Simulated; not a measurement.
AlN (rock salt), relaxed with PBEsol (plane waves, PAW): a = b = c = 4.045 Å, α = β = γ = 90.00°.

```
Quantity                         Result
-------------------------------  ------
gap (eV)                           4.55
ΔH_f (eV/atom)                    -1.36
B₀ by P(V) fit (GPa)                262
K_Hill (GPa)                        263
G_Hill (GPa)                        228
electron conductivity mass (mₑ)    0.39
Θ_D (K)                            1200
```

Q: The same phase is relaxed and computed with r²SCAN in the same code. What are the cell and these values now?

A: a = 4.036 Å, b = 4.036 Å, c = 4.036 Å, α = 90.00°, β = 90.00°, γ = 90.00°.

- gap (eV) = 5.53
- ΔH_f (eV/atom) = -1.46
- B₀ by P(V) fit (GPa) = 276
- K_Hill (GPa) = 276
- G_Hill (GPa) = 241
- electron conductivity mass (mₑ) = 0.39
- Θ_D (K) = 1240

Not the usual ambient phase: AlN, rock salt. All cells were relaxed under the symmetry of their starts (and spin orders); stability against distortions was not tested throughout.

Potentials: the earlier of the program's two PAW sets. The files were generated under PBE; for other functionals the program regenerates the frozen cores, and for LDA and PBEsol the local potential too.

The program is a plane-wave DFT code.

Formation energies count from the lowest solids of the elements computed at the same level, not from gases.
